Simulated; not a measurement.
Question: AlN (rock salt, Fm-3m) is relaxed with the unnamed program at the HSE06 level (PAW). What lattice parameters of the conventional cell result?

Answer: a = 4.030 Å.

Question: Is it a metal or does it have a gap at this level?

Answer: A gap of 6.14 eV, indirect.

This is a known high-pressure phase of the composition, computed here at zero pressure and temperature. Symmetry was held in the HSE06 relaxation; its stability against distortions is not shown here. The hybrid was solved on a coarse mesh, the path and, where they were found, the r²SCAN edge points; its band edges are the extreme levels among these.

Potentials: the later of the program's two PAW sets.
